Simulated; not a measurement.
Ca₃PN (anti-perovskite)

```
CELL_PARAMETERS angstrom
      4.69929     0.00000     0.00000
      0.00000     4.69929     0.00000
      0.00000     0.00000     4.69929
ATOMIC_POSITIONS crystal
  Ca 0.50000 0.00000 0.50000
  Ca 0.00000 0.50000 0.50000
  Ca 0.50000 0.50000 0.00000
  P  0.00000 0.00000 0.00000
  N  0.50000 0.50000 0.50000
```

The slice is a {110} plane (indices of the conventional cell) through the point (0.000, 0.500, 0.500) (fractional), spanned by u = [100] and v = [011] in vectors of this cell: u (4.70 Å) and v (6.65 Å, at 90° to u). It covers one period; positions are fractions (u, v).

All values below come from r2SCAN (plane waves to 500 eV, PAW, scalar-relativistic). k mesh 7×7×7. Near the nuclei the fields are pseudised (PAW); where an atom keeps semicore shells as valence, they peak there. Ca3PN was relaxed with its symmetry unable to fall.

Three fields on this plane, each scaled to ten steps between its own extremes (0 low, 9 high; the total valence density on a logarithmic scale, the potential cut 8 eV below its top; x marks points blanked near nuclei; v = 0 in the bottom row):

Map A
```
|xxxx89xxxxxx98xxx|
|xxxx68xxxxxx86xxx|
|xxx5468xxxx8645xx|
|66423467887643246|
|33222234554322223|
|44322222222222234|
|66543211001123456|
|98865310000135688|
|xxx864210012468xx|
|xxxx8531001358xxx|
|xxxx8631001368xxx|
|xxxx9641001469xxx|
|xxxx8631001368xxx|
|xxxx8531001358xxx|
|xxx864210012468xx|
|98865310000135688|
|66543211001123456|
|44322222222222234|
|33222234554322223|
|66423467887643246|
|xxx5468xxxx8645xx|
|xxxx68xxxxxx86xxx|
|xxxx89xxxxxx98xxx|
|xxxx9xxxxxxxx9xxx|
```

Map B
```
|xxxx26xxxxxx62xxx|
|xxxx48xxxxxx84xxx|
|xxx1589xxxx9851xx|
|00246899889986420|
|55677887777887765|
|88888876666788888|
|88999876556789998|
|45789876556789875|
|xxx589877778985xx|
|xxxx7998888997xxx|
|xxxx5999889995xxx|
|xxxx4999999994xxx|
|xxxx5999889995xxx|
|xxxx7998888997xxx|
|xxx589877778985xx|
|45789876556789875|
|88999876556789998|
|88888876666788888|
|55677887777887765|
|00246899889986420|
|xxx1589xxxx9851xx|
|xxxx48xxxxxx84xxx|
|xxxx26xxxxxx62xxx|
|xxxx1xxxxxxxx1xxx|
```

Map C
```
|xxxx06xxxxxx60xxx|
|xxxx06xxxxxx60xxx|
|xxx0058xxxx8500xx|
|11000467777640001|
|00000123443210000|
|44431100000011344|
|98874200000024788|
|99997510000157999|
|xxx997410014799xx|
|xxxx9862002689xxx|
|xxxx9973113799xxx|
|xxxx9974114799xxx|
|xxxx9973113799xxx|
|xxxx9862002689xxx|
|xxx997410014799xx|
|99997510000157999|
|98874200000024788|
|44431100000011344|
|00000123443210000|
|11000467777640001|
|xxx0058xxxx8500xx|
|xxxx06xxxxxx60xxx|
|xxxx06xxxxxx60xxx|
|xxxx0xxxxxxxx0xxx|
```

**Question.** Assign the maps to these fields: electron localisation function (ELF); valence electron density; electrostatic potential energy of an electron, from the cell's mean.

**Answer.** A is the valence electron density; B is the electrostatic potential energy of an electron, from the cell's mean; C is the electron localisation function (ELF).
